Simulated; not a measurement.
### Question
InAs (rock salt, Fm-3m) is relaxed with PBE in a plane-wave PAW code. What lattice parameters of the conventional cell result?

### Answer
a = 5.750 Å.

### Question
Is it a metal or does it have a gap at this level?

### Answer
No gap at this level.

The cell is a constructed one: a structure type filled with these elements; the Crystallography Open Database copy checked does not list it. It is not the phase usual at ambient conditions (space group No. 216). The PBE relaxation kept the symmetry of its start; its stability against distortions is not shown here. Scalar-relativistic: spin–orbit coupling is off unless named, which matters more the heavier the elements.

Potentials: the later of the program's two PAW sets.
